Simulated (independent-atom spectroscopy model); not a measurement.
k-ratios are calculated against notional pure-element standards by Monte Carlo with 8000 tracks; absorption is included, secondary fluorescence is not, and H to Be give no line.

Q: At 15 keV and take-off angle 40° a compound of density 3.634 g/cm³ gives the k-ratios K Kα 0.115, Te Lα 0.157, Br Lα 0.617. It holds only these elements. What is its simplest formula?

A: The composition follows by iterating the matrix correction: K₂TeBr₆, with mass fractions K 11.4 %, Te 18.6 %, Br 70.0 %. The matrix corrections, mass fraction over k-ratio, are K 0.99, Te 1.19, Br 1.13; the escaping fractions of the generated X-rays are K 0.83, Te 0.86, Br 0.67.

Run: 0.72 s of CPU time on 1 thread of Intel(R) Xeon(R) Processor @ 2.60GHz (shared host), peak memory 0.87 GiB. The time includes the standards where they had not yet been cached.
